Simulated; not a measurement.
Property card for two-dimensional NbGe2P4

NbGe2P4:
```yaml
crystal:
  lattice:
    - [3.59118, 0.00000, 0.00000]
    - [-1.79559, 3.11005, 0.00000]
    - [0.00000, 0.00000, 45.00000]
  atoms:
    - { symbol: P, position: [0.33333, 0.66667, 0.39380] }
    - { symbol: Ge, position: [0.66667, 0.33333, 0.41688] }
    - { symbol: P, position: [0.66667, 0.33333, 0.46806] }
    - { symbol: Nb, position: [0.00000, 0.00000, 0.50000] }
    - { symbol: P, position: [0.66667, 0.33333, 0.53194] }
    - { symbol: Ge, position: [0.66667, 0.33333, 0.58312] }
    - { symbol: P, position: [0.33333, 0.66667, 0.60620] }
```
Free-standing layer in the xy plane with vacuum along z and no interaction between images.

Method: the unnamed program at the r²SCAN+D4 level (PAW). Lattice and atoms are relaxed at this level; other levels are named.

### Structure

```yaml
In-plane lattice: a = 3.591 Å
distance_between_the_outermost_nuclei: 9.56 Å
```

### Electronic structure

```yaml
electronic_character: metallic
work_function: 5.54 eV
```

### Charges

```yaml
bader_charges: P -0.94 to -0.53, Ge +0.73, Nb +1.49 e
```

Space group P-6m2 (MA2Z4 (prismatic core, outer Z over the empty site)-type). The layer was typed in or built on a layer type; whether it exists free-standing was not checked. Symmetry was held in the r²SCAN+D4 relaxation; whether a distortion lowers the energy is not shown. The workflow began spin-polarised and lost its moments. The cell computed holds one magnetic atom, so no antiferromagnetic order was within reach.

Potentials: the later of the program's two PAW sets.
